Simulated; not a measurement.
A starting guess for Ta2O5:

```
CELL_PARAMETERS angstrom
      6.25000     0.00000     0.00000
      0.00000     7.40400     0.00000
      0.00000     0.00000     3.83000
ATOMIC_POSITIONS crystal
  Ta 0.22135 0.61469 0.00000
  Ta 0.72135 0.88531 0.00000
  Ta 0.77865 0.38531 0.00000
  Ta 0.27865 0.11469 0.00000
  O  0.22135 0.61469 0.50000
  O  0.72135 0.88531 0.50000
  O  0.77865 0.38531 0.50000
  O  0.27865 0.11469 0.50000
  O  0.50000 0.50000 0.00000
  O  0.00000 0.00000 0.00000
  O  0.40138 0.85633 0.00000
  O  0.90138 0.64367 0.00000
  O  0.59862 0.14367 0.00000
  O  0.09862 0.35633 0.00000
```

What pressure and largest force component does r²SCAN in a plane-wave PAW code find here?

-0.7 GPa and 1.45 eV/Å.

Cell and atoms are relaxed under the start's symmetry. What changes?

The volume shrinks by 2.7 % and the energy changes by -59 meV/atom; space group Pbam. Structure at the end of this first relaxation, on a coarse k-mesh:
```
CELL_PARAMETERS angstrom
      6.21032     0.00000     0.00000
      0.00000     7.32746     0.00000
      0.00000     0.00000     3.78829
ATOMIC_POSITIONS crystal
  Ta 0.22449 0.61910 0.00000
  Ta 0.72449 0.88090 0.00000
  Ta 0.77551 0.38090 0.00000
  Ta 0.27551 0.11910 0.00000
  O  0.19849 0.65661 0.50000
  O  0.69849 0.84339 0.50000
  O  0.80151 0.34339 0.50000
  O  0.30151 0.15661 0.50000
  O  0.50000 0.50000 0.00000
  O  0.00000 0.00000 0.00000
  O  0.38956 0.85989 0.00000
  O  0.88956 0.64011 0.00000
  O  0.61044 0.14011 0.00000
  O  0.11044 0.35989 0.00000
```

The start of the workflow was typed in or built on a structure type; the Crystallography Open Database copy checked does not list it. COD files the formula under space group No. 49. Whether it is the stable phase at ambient conditions was not checked. The cell was relaxed with r²SCAN under the symmetry of its start; its stability against distortions is not shown here. The run is not spin-polarised. Scalar-relativistic: spin–orbit coupling is off unless named, which matters more the heavier the elements.

Potentials: the later of the program's two PAW sets.
